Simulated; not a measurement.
Crystals of one structure type (rock salt), relaxed and computed with DFT-PBEsol with PAW potentials.

```csv
crystal,a (Å),ΔH_f (eV/atom),"highest Γ mode, no LO–TO term (cm⁻¹)",B₀ by P(V) fit (GPa)
AlRu,4.930,0.22,335,156
ZrRu,5.287,0.10,170,154
NbRu,5.134,0.43,189,206
MoRu,5.043,0.95,92,236
RuW,?,?,?,?
```

Problem. Complete the blanks.

Solution. 
- RuW, a (Å): 5.075
- RuW, ΔH_f (eV/atom): 1.03
- RuW, highest Γ mode, no LO–TO term (cm⁻¹): 92
- RuW, B₀ by P(V) fit (GPa): 254

Typed or built starts, not in the databases checked: AlRu, rock salt; ZrRu, rock salt; NbRu, rock salt; MoRu, rock salt; RuW, rock salt. Unstable at this level: AlRu, rock salt; ZrRu, rock salt; NbRu, rock salt; MoRu, rock salt; RuW, rock salt. All cells were relaxed under the symmetry of their starts (and spin orders); stability against distortions was not tested throughout. Named crystals with no word on spin ran without spin polarisation. Scalar-relativistic: spin–orbit coupling is off unless named, which matters more the heavier the elements.

Potentials: the earlier of the program's two PAW sets. The files were generated under PBE; for other functionals the program regenerates the frozen cores, and for LDA and PBEsol the local potential too.

Formation energies count from the lowest solids of the elements computed at the same level, not from gases.
